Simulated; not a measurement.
## Profile along the Y–N line in YN (rock salt)

YN (rock salt)

Space group Fm-3m (No. 225); a = 4.906 Å, b = 4.906 Å, c = 4.906 Å, α = 90.00°, β = 90.00°, γ = 90.00°

```tsv
atom	site	symmetry	x	y	z
Y	4b	m-3m	0.5000	0.5000	0.5000
N	4a	m-3m	0.0000	0.0000	0.0000
```
(The calculation used a cell of 2 atoms; values per cell refer to that cell.)

Fields along a shortest Y–N line of a {100} plane (2.45 Å), from Y to N, interpolated on the slice's grid (step about 0.1 Å). Level of theory: PBE (plane waves to 420 eV, PAW, scalar-relativistic). k mesh 12×12×12. These are valence fields of a PAW run, semicore shells included where kept as valence: close to a nucleus they are smooth pseudo fields. The relaxation of YN began in Pnma and ended in this group. YN is run without spin polarisation. YN was relaxed with its symmetry unable to fall.

| distance from Y (Å) | valence electron density (e/Å³) | electron localisation function |
|---|---|---|
| 0.00 | 3.09 | x |
| 0.12 | 3.28 | x |
| 0.25 | 3.61 | x |
| 0.37 | 3.72 | x |
| 0.49 | 3.34 | x |
| 0.61 | 2.60 | 0.86 |
| 0.74 | 1.77 | 0.84 |
| 0.86 | 1.08 | 0.71 |
| 0.98 | 0.64 | 0.43 |
| 1.10 | 0.41 | 0.19 |
| 1.23 | 0.34 | 0.15 |
| 1.35 | 0.36 | 0.28 |
| 1.47 | 0.46 | 0.53 |
| 1.59 | 0.65 | 0.73 |
| 1.72 | 0.99 | 0.81 |
| 1.84 | 1.52 | 0.81 |
| 1.96 | 2.28 | x |
| 2.08 | 3.06 | x |
| 2.21 | 3.50 | x |
| 2.33 | 3.55 | x |
| 2.45 | 3.49 | x |

x: too close to a nucleus for the ELF to mean much.

Density on the Y–N line (2.45 Å) at its density minimum, 1.3 Å from Y: 0.34 e/Å³. ELF at that point: 0.2.
